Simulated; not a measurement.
# SiGe: an elastic constant from a strain scan

Method: DFT r2SCAN, scalar-relativistic, plane waves, PAW. Settings: plane waves to 500 eV, k-mesh 12×12×4 (Γ-centred), Gaussian smearing 0.05 eV. No spin polarisation. Energies are free energies at this smearing, counted from the undisturbed cell; pressure is positive in compression.

The starting cell (relaxed at this level; it needn't be the usual structure):

```yaml
crystal:
  lattice:
    - [3.90438, 0.00000, 0.00000]
    - [-1.95219, 3.38129, 0.00000]
    - [0.00000, 0.00000, 6.45368]
  atoms:
    - { symbol: Si, position: [0.66667, 0.33333, 0.87447] }
    - { symbol: Si, position: [0.33333, 0.66667, 0.37447] }
    - { symbol: Ge, position: [0.66667, 0.33333, 0.50053] }
    - { symbol: Ge, position: [0.33333, 0.66667, 0.00053] }
```

The cell is strained by ε times the Voigt pattern (0, 0, 0, 0, 1, 0) (xx, yy, zz, yz, xz, xy; engineering shear) with fractional coordinates fixed. The cell holds 4 atoms in V0 = 85.20 Å³. The stress column is τ = (1/V0) dE/dε, got from the stress tensor σ (compression positive) at each point as −det(1 + εP) σ : P(1 + εP)⁻¹, with P the pattern as a tensor.

```
      ε  ΔE (meV/atom)  τ (GPa)
-0.0525         11.255   -3.221
-0.0450          8.271   -2.763
-0.0300          3.679   -1.844
-0.0150          0.920   -0.922
 0.0000          0.000    0.000
 0.0150          0.920    0.922
 0.0300          3.679    1.844
 0.0450          8.271    2.763
 0.0525         11.255    3.221
 0.0600              ?        ?
```

Q: Which combination of elastic constants does this scan measure, and how large is it?

A: For small ε, τ = τ0 + Kε with K = pᵀCp, which for this pattern is C55 in the Cartesian frame shown. The parabola through τ at ε = -0.0150, 0 and 0.0150 has slope K = 61 GPa at zero. The energies per cell, E = NΔE, of the same two points give K = 2[E(ε₊)/ε₊ − E(ε₋)/ε₋]/[(ε₊ − ε₋)V0] = 62 GPa, in agreement. These are clamped-ion values.

Q: Predict the withheld row at ε = 0.0600 from the harmonic law, and compare.

A: ΔE = V0(τ0 ε + Kε²/2)/N = 14.716 meV/atom and τ = 3.69 GPa. The calculation gives 14.694 meV/atom and 3.68 GPa, a miss of 0.1 % of the harmonic energy, so the harmonic law still holds here.

Forces appear on the atoms along this scan, and letting them relax would lower the energy and soften the response.

Run times: 6 of the runs behind this (r2SCAN single point; inputs of 4 atoms) took 44 s to 2 min of wall time each (median 91 s), on one thread of Intel Xeon at 2.5 GHz (Skylake/Cascade Lake). Launch command: `dft run input.yaml --threads 1 --pin off --max-ram 2560MiB --backend cpu --events-out ev --progress --plain --runs-dir out`. The hosts were shared, and the program was a development build.
